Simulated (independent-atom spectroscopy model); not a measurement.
Ion backscattering of CeSi₂CuPd

Material: CeSi₂CuPd, density 7.102 g/cm³ (from a DFT-relaxed cell). Simulated ion backscattering from a thin film (Rutherford cross sections with L'Ecuyer screening, mean atomic weights, no energy loss or resonances); ideal resolution, and atoms about as light as the ion give no peak.

Input settings:

```yaml
task: "rbs"
elements: ["Ce", "Si", "Cu", "Pd"]
counts: [1, 2, 1, 1]
density: 7.102   # g/cm^3
ion: "He"
ion_energy: 2.0   # MeV
scattering_angle: 150   # deg
```

Conditions: 2 MeV ⁴He ions, scattering angle 150°.

| energy (keV) | assignment | relative intensity | kinematic factor | cross section (b/sr) |
| --- | --- | --- | --- | --- |
| 1170 | Si | 11.4 | 0.5852 | 0.281 |
| 1581 | Cu | 25.0 | 0.7903 | 1.24 |
| 1738 | Pd | 63.0 | 0.8690 | 3.12 |
| 1798 | Ce | 100.0 | 0.8988 | 4.94 |

Task: How do the shares of the listed intensity compare with the atomic fractions?

Result: Ce: 50.1 % of the intensity, 20.0 % of the atoms; Pd: 31.6 % of the intensity, 20.0 % of the atoms; Cu: 12.6 % of the intensity, 20.0 % of the atoms; Si: 5.7 % of the intensity, 40.0 % of the atoms. The Rutherford cross section grows roughly as Z².
